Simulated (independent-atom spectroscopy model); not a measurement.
Simulated ion backscattering from a thin film (Rutherford cross sections with L'Ecuyer screening, mean atomic weights, no energy loss or resonances); ideal resolution, and atoms about as light as the ion give no peak. Conditions: 2 MeV ⁴He ions, scattering angle 150°.

Question: Which composition gives this spectrum?

| energy (keV) | relative intensity |
| --- | --- |
| 667 | 0.68 |
| 1794 | 100.0 |

In this model the signal per atom, relative to the largest, is 0.0136 for the peak at 667, 1.00 for the peak at 1794.

A. Ba₂N
B. Ba₂N₃
C. Ba₃N
D. BaN₂

Answer: A. Assignments: 667 N, 1794 Ba. Intensity over signal per atom gives N 0.68/0.0136 ≈ 50, Ba 100.0/1.00 ≈ 100, in the ratio 1 : 2.
